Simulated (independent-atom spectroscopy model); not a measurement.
X-ray reflectivity of GaN / SrTiO₃

Calculated: specular X-ray reflectivity by Parratt recursion with Névot-Croce roughness and Henke factors; no beam divergence or background; θ is the grazing angle of incidence, not 2θ. Photon energy 17479.3 eV; layers from the top.

```
 layer  density (g/cm³)  thickness (nm)  roughness of its top (nm)
   GaN             5.57            2.31                       0.31
SrTiO₃             5.12       substrate                        0.5
```

(θ (°), log₁₀ R): (0.100, -0.04), (0.150, -0.52), (0.200, -1.44), (0.250, -1.92), (0.300, -2.28), (0.350, -2.57), (0.400, -2.83), (0.450, -3.06), (0.500, -3.28), (0.550, -3.48), (0.600, -3.68), (0.650, -3.87), (0.700, -4.05), (0.750, -4.22), (0.800, -4.38), (0.850, -4.53), (0.900, -4.66), (0.950, -4.79), (1.000, -4.90), (1.050, -5.02), (1.100, -5.13), (1.150, -5.24), (1.200, -5.35), (1.250, -5.47), (1.300, -5.59), (1.350, -5.71), (1.400, -5.83), (1.450, -5.95), (1.500, -6.08), (1.550, -6.20), (1.600, -6.32), (1.650, -6.45), (1.700, -6.57), (1.750, -6.69), (1.800, -6.80), (1.850, -6.92), (1.900, -7.04), (1.950, -7.16), (2.000, -7.28), (2.050, -7.41), (2.100, -7.53), (2.150, -7.65), (2.200, -7.78), (2.250, -7.91), (2.300, -8.04), (2.350, -8.17), (2.400, -8.30), (2.450, -8.43), (2.500, -8.57), (2.550, -8.70)

The reflectivity stays below one half from 0.15° on. Away from its ends the grid shows no minima deeper than 0.02 in log₁₀ R, and log₁₀ R is -8.7 at 2.55°.
